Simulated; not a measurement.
The calculation used DFT PBE, scalar-relativistic, plane waves, PAW. Settings: cutoff 420 eV, Γ-centred meshes no coarser than 0.19 Å⁻¹ for metals and 0.3 Å⁻¹ for insulators (2π included), Gaussian smearing.

All energies are static (0 K, no zero-point motion). Only the structures computed here compete, so a lower one can exist. For metals, differences of a few meV/atom aren't resolved. Magnetic atoms first started from parallel or listed moments, and other orders weren't tried. A dash marks a run without spin. The functional can misorder magnetic and non-magnetic phases.

(1) Order these relaxed structures of RuBr by energy, lowest first, with the energy over the lowest of them.
A.

```
Ru Br
1.0
     3.21686    0.00000    0.00000
     0.00000    3.21686    0.00000
     0.00000    0.00000    3.21686
Ru Br
1 1
Cartesian
  0.0000 0.0000 0.0000
  1.6084 1.6084 1.6084
```

B.

```
Ru Br
1.0
     1.56187    0.90174    4.01107
    -1.56187    0.90174    4.01107
     0.00000   -1.80349    4.01107
Ru Br
1 1
Cartesian
  0.0000 0.0000 0.0000
  0.0000 0.0000 6.0166
```

## Answers

(1) B (0 meV/atom), A (201 meV/atom).

Cost: 4 of the runs behind this (PBE cell relaxation; inputs of 2 to 4 atoms) took 22 s to 4.1 min of wall time each, on 1 to 2 threads of Arm Neoverse V1 (where recorded). Some hosts were shared, so the times are rough. The program was a development build.
